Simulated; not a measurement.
SiRh:
```xyz
8
Lattice="4.6727 0.0000 0.0000 0.0000 4.6727 0.0000 0.0000 0.0000 4.6727" Properties=species:S:1:pos:R:3 pbc="T T T"
Si     0.7377     1.5987     3.0740
Si     1.5987     3.0740     0.7377
Si     3.0740     0.7377     1.5987
Si     3.9350     3.9350     3.9350
Rh     3.9599     3.0491     1.6236
Rh     3.0491     1.6236     3.9599
Rh     1.6236     3.9599     3.0491
Rh     0.7128     0.7128     0.7128
```

Relaxed with PBEsol. Special points in fractions of this cell's reciprocal vectors: Γ (0.000, 0.000, 0.000); X (0.000, 0.500, 0.000); M (0.500, 0.500, 0.000); R (0.500, 0.500, 0.500); X1 (0.500, 0.000, 0.000).

### Question
List the band energies nearest the Fermi level at these points for plane-wave PAW PBEsol.

### Answer
In eV from the Fermi level; about four levels below and three above (degenerate sets whole), none deeper than 8.9 eV; points with the same levels are listed once.

```csv
k,below,above
Γ,-1.48 -1.48 -1.46 -1.46 -1.46,0.03 0.03 0.03
X,-1.14 -1.14 -0.74 -0.74,1.48 1.48 1.80 1.80
M,-1.75 -1.75 -0.03 -0.03,0.62 0.62 2.32 2.32
R,-0.49 -0.49 -0.49 -0.49,4.20 4.20 4.20 4.20
```

Space group P2_13. The first step of the workflow began from a Materials Project structure, measured or hypothetical; the Crystallography Open Database copy checked does not list it. COD files the formula under space group No. 14. Whether it is the stable phase at ambient conditions was not checked. The cell was relaxed with PBEsol under the symmetry of its start; whether a distortion lowers the energy is not shown. No spin polarisation was allowed. Scalar-relativistic: spin–orbit coupling is off unless named, which matters more the heavier the elements.

Potentials: the earlier of the program's two PAW sets. The files were generated under PBE; for other functionals the program regenerates the frozen cores, and for LDA and PBEsol the local potential too.
